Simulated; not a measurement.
Given:

Interlayer sliding in a free bilayer taken from bulk WS2 (2H-MoS2 type, space group P6_3/mmc): the upper half of the atoms below is shifted in the plane.

```
CELL_PARAMETERS angstrom
      3.15408     0.00000     0.00000
      1.57704     2.73152     0.00000
      0.00000     0.00000    24.21812
ATOMIC_POSITIONS crystal
  S  0.33333 0.33333 0.30923
  W  0.66667 0.66667 0.37436
  S  0.33333 0.33333 0.43942
  S  0.66667 0.66667 0.56058
  W  0.33333 0.33333 0.62564
  S  0.66667 0.66667 0.69077
```

In-plane vectors a = (3.154, 0.000) Å, b = (1.577, 2.732) Å, area 8.62 Å². The shift is s times the vector a (length 3.154 Å), so s = 1 restores the start. Atoms relax along the normal only. γ = [E(shift) − E(0)] / area.

Calculation: PBE-D3(BJ) (plane waves to 420 eV, PAW, scalar-relativistic). k mesh 12×12×1 (Γ-centred), Fermi-Dirac smearing 0.05 eV. E is the zero-smearing estimate. Spin-orbit coupling is left out, though W is heavy. WS2 is run without spin polarisation. WS2 was relaxed with its symmetry unable to fall. The zero of γ is zero shift.

The scan covers s from 0.000 to 0.917 in 12 points.

Q: Does γ have a local minimum between the ends of the line, and at which s?

A: No computed point is one.

Q: At which s is γ highest?

A: s = 0.500.

Q: What is the highest γ among twelve even steps of s?

A: 116 mJ/m².

Q: By how much does the gap between the layers widen from the lowest to the highest stacking on this line?

A: 0.4 Å.

Q: Which atoms are eclipsed at s = 0.500?

A: No atom directly above another.

(The slope of γ gives the shear force per area between the displaced halves; near zero shift its curvature is an elastic stiffness.)
